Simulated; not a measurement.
## Formation energy of AlB2-type RaGa₂

Method: PBEsol, scalar-relativistic; no spin polarisation; PAW, 600 eV, Γ-centred 8×8×6 mesh, 0.05 eV Gaussian smearing; PAW files: the program's generated set soft_2.

This is a trial structure made by placing the elements on a prototype's sites, so it needn't be the stable form.

It takes space group P6/mmm (No. 191, hexagonal). Conventional cell: a = 4.411 Å, b = 4.411 Å, c = 5.235 Å, α = 90.00°, β = 90.00°, γ = 120.00°. Ra (site symmetry 6/mmm) is surrounded by 12 Ga at 3.65 Å. Ga (site symmetry -6m2) has 3 Ga at 2.55 Å as nearest neighbours. (Neighbours are counted to 15 % beyond the shortest distance.)

The elements were computed in their standard states with the same datasets, cutoff and functional (metals past bismuth relaxed, though not below 94.5 % of their measured volumes, the rest of the way estimated from pressure and bulk modulus). Absolute energies hang on the potentials; compare differences alone.

Energy of the relaxed cell (3 atoms, smearing extrapolated to zero): -22672.924 eV. Elements, in eV/atom: Ra -15185.392, Ga -3743.204.

What is the formation energy?

[-22672.924 − (1 × -15185.392 + 2 × -3743.204)] / 3 = -0.37 eV/atom, or -36 kJ per mole of atoms.

The value is for 0 K, without zero-point energy. A negative value shows stability against the elements alone, not against other compounds or structures.

Scalar-relativistic only: spin–orbit splittings of the heavy atoms' levels are missing.

Wall time of the runs with 3 atoms in the input, where recorded: PBEsol fixed-volume relaxation (4 runs), 11 to 17 s each; PBEsol single point, 15 s. They ran on 4 threads (processor not recorded). This isn't a like-for-like benchmark. The program was a development build.
